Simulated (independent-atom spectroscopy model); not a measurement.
Simulated ion backscattering from a thin film (Rutherford cross sections with L'Ecuyer screening, mean atomic weights, no energy loss or resonances); ideal resolution, and atoms about as light as the ion give no peak. Conditions: 1 MeV ⁴He ions, scattering angle 120°.

Question: Every element of the compound shows at least one peak. Which elements are present, and in what ratio?

| energy (keV) | relative intensity |
| --- | --- |
| 464 | 11.4 |
| 526 | 44.1 |
| 735 | 68.0 |
| 790 | 100.0 |

In this model the signal per atom, relative to the largest, is 0.114 for the peak at 464, 0.147 for the peak at 526, 0.680 for the peak at 735, 1.00 for the peak at 790.

Answer: KVOF₃. Assignments: 464 O, 526 F, 735 K, 790 V. Intensity over signal per atom gives O 11.4/0.114 ≈ 100, F 44.1/0.147 ≈ 300, K 68.0/0.680 ≈ 100, V 100.0/1.00 ≈ 100, in the ratio 1 : 3 : 1 : 1.
